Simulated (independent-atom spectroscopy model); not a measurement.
# Ion backscattering of Li₄Ni₅Sb₃O₁₆

Material: Li₄Ni₅Sb₃O₁₆, density 5.165 g/cm³ (from a DFT-relaxed cell). Simulated ion backscattering from a thin film (Rutherford cross sections with L'Ecuyer screening, mean atomic weights, no energy loss or resonances); ideal resolution, and atoms about as light as the ion give no peak.

Input settings:

```yaml
task: "rbs"
elements: ["Li", "Ni", "Sb", "O"]
counts: [4, 5, 3, 16]
density: 5.165   # g/cm^3
ion: "He"
ion_energy: 2.3   # MeV
scattering_angle: 120   # deg
```

Conditions: 2.3 MeV ⁴He ions, scattering angle 120°.

| energy (keV) | assignment | relative intensity | kinematic factor | cross section (b/sr) |
| --- | --- | --- | --- | --- |
| 309 | Li | 0.29 | 0.1344 | 0.00971 |
| 1066 | O | 12.3 | 0.4635 | 0.104 |
| 1874 | Ni | 50.3 | 0.8147 | 1.35 |
| 2084 | Sb | 100.0 | 0.9061 | 4.49 |

Problem. How do the shares of the listed intensity compare with the atomic fractions?

Solution. Sb: 61.4 % of the intensity, 10.7 % of the atoms; Ni: 30.9 % of the intensity, 17.9 % of the atoms; O: 7.6 % of the intensity, 57.1 % of the atoms; Li: 0.2 % of the intensity, 14.3 % of the atoms. The Rutherford cross section grows roughly as Z².
